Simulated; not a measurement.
TiO2:
```cif
data_O8Ti4
_chemical_formula_sum 'Ti4 O8'
_space_group_name_H-M_alt 'I41/amd :1'
_space_group_IT_number 141
_space_group_name_Hall 'I 4bw 2bw -1bw'
_cell_length_a 3.76977
_cell_length_b 3.76977
_cell_length_c 9.55182
_cell_angle_alpha 90.000
_cell_angle_beta 90.000
_cell_angle_gamma 90.000
loop_
_atom_site_label
_atom_site_type_symbol
_atom_site_symmetry_multiplicity
_atom_site_Wyckoff_symbol
_atom_site_fract_x
_atom_site_fract_y
_atom_site_fract_z
_atom_site_occupancy
Ti1 Ti 4 b 0.00000 0.00000 0.50000 1
O1 O 8 e 0.00000 0.00000 0.29247 1
```
(The calculation used a cell of 6 atoms; values per cell refer to that cell.)

Relaxed at zero pressure with DFT-PBEsol with PAW potentials.

### Question
The volume is lowered by 9 % and shape and atoms relax at that volume. What pressure results, and how do the axes share the change?

### Answer
18.6 GPa; a -1.0 %, b -1.0 %, c -7.2 %; the energy rises by 57 meV/atom.

### Question
The gap sampled on the k-mesh is 2.12 eV before. And after?

### Answer
1.90 eV.

### Question
Give the new structure.

### Answer

Space group I4₁/amd, origin choice 1 (No. 141); a = b = 3.733 Å, c = 8.864 Å, α = β = γ = 90.00°

```json
[
 {"atom": "Ti", "site": "4b", "symmetry": "-4m2", "x": "0.0000", "y": "0.0000", "z": "0.5000"},
 {"atom": "O", "site": "8e", "symmetry": "2mm.", "x": "0.0000", "y": "0.0000", "z": "0.2821"}
]
```

The phase is kept; no other phase was compared at this pressure.

Space group I4_1/amd (anatase). The cell was relaxed with PBEsol under the symmetry of its start. No spin polarisation was allowed.

Potentials: the later of the program's two PAW sets.
